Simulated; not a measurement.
# Formation energy of CsCl-type FrCl

Computed with an electronic-structure code (plane waves, PAW, 600 eV cutoff): r²SCAN, scalar-relativistic, no spin polarisation, 6×6×6 k-mesh, Gaussian smearing of 0.05 eV. The datasets are the program's generated set soft_2.

The start was a prototype's sites filled with these elements, not a measured cell.

Symmetry: Pm-3m, No. 221, cubic system. The conventional cell has a = 4.231 Å, b = 4.231 Å, c = 4.231 Å, α = 90.00°, β = 90.00°, γ = 90.00°. Around Fr (site symmetry m-3m) lie 8 Cl at 3.66 Å. Cl (site symmetry m-3m) is surrounded by 8 Fr at 3.66 Å. (Shells end 15 % past the nearest neighbour.)

The elements were computed in their standard states (gases as isolated molecules) with the same datasets, cutoff and functional (metals past bismuth relaxed, though not below 94.5 % of their measured volumes, the rest of the way estimated from pressure and bulk modulus). The standard states of At and Fr have never been measured, so computed structures stand in. Total energies depend on the potentials used, so only differences within one code and one set of settings carry meaning.

Energy of the relaxed cell (2 atoms, smearing extrapolated to zero): -15812.241 eV. Elements, in eV/atom: Fr -14724.357, Cl -1083.518.

**Question.** What is the formation energy?

**Answer.** [-15812.241 − (1 × -14724.357 + 1 × -1083.518)] / 2 = -2.18 eV/atom, or -211 kJ per mole of atoms.

The value is for 0 K, without zero-point energy and without any correction for the binding of gas molecules. Uncorrected semilocal values for oxides, chalcogenides and halides often miss by tenths of an eV an atom. A negative value shows stability against the elements alone, not against other compounds or structures.

Bader charges against formal ones: Fr +0.86 (+1), Cl −0.86 (−1). The cations give up 86 % of the formal charge; Bader charges stay under formal ones because the anions' density reaches into the cations' basins, though a share this high marks a strongly ionic bond.

Formal charges Fr⁺, Cl⁻ balance and leave closed shells on every ion, so a band insulator is expected, and the gap is 5.27 eV.

Semilocal functionals underestimate band gaps, commonly by a third or more. No spin–orbit coupling, a notable omission for heavy elements.

Timing: 6 of the runs behind this (r2SCAN single point; inputs of 2 atoms) took 12 to 46 s of wall time each (median 14 s), on 2 threads (processor not recorded). Launch command: `dft run input.yaml --threads 2 --pin off --max-ram 2662MiB --backend cpu --events-out ev --progress --plain --runs-dir out`. The program was a development build.
